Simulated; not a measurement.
In DFT-PBEsol with PAW potentials, C in the trigonal phase (R-3m; C on 6c, C on 6c, C on 6c) relaxes to a = 2.503 Å, c = 18.637 Å. C on 6c has 4 nearest neighbours from 1.54 Å (tetrahedral); C on 6c has 4 nearest neighbours from 1.54 Å (tetrahedral); C on 6c has 4 nearest neighbours from 1.54 Å (tetrahedral).

The Kohn–Sham gap is 4.39 eV (indirect). HSE06 on the same cell gives 5.68 eV. The electron mass is 0.21, 0.95, 2.7 mₑ (principal values).

An equation-of-state fit gives a bulk modulus of 450 GPa. The relaxed-ion elastic constants in GPa are C11 = 1200, C12 = 107, C13 = 34.3, C14 = 17.5, C33 = 1290, C44 = 474. The elastic constants imply a Debye temperature near 2240 K. Perturbation theory gives ε∞ = 5.74 (xx = yy), 6.00 (zz). The highest mode at Γ lies at 1308 cm⁻¹.

The start of the workflow was typed in or built on a structure type; the Crystallography Open Database files this formula in space group No. 166, but the cells were not matched. It is not the phase usual at ambient conditions (space group No. 194, 227). Symmetry was held in the PBEsol relaxation; of distortions, only those at the zone centre were tested.

Potentials: the earlier of the program's two PAW sets. The files were generated under PBE; for other functionals the program regenerates the frozen cores, and for LDA and PBEsol the local potential too.
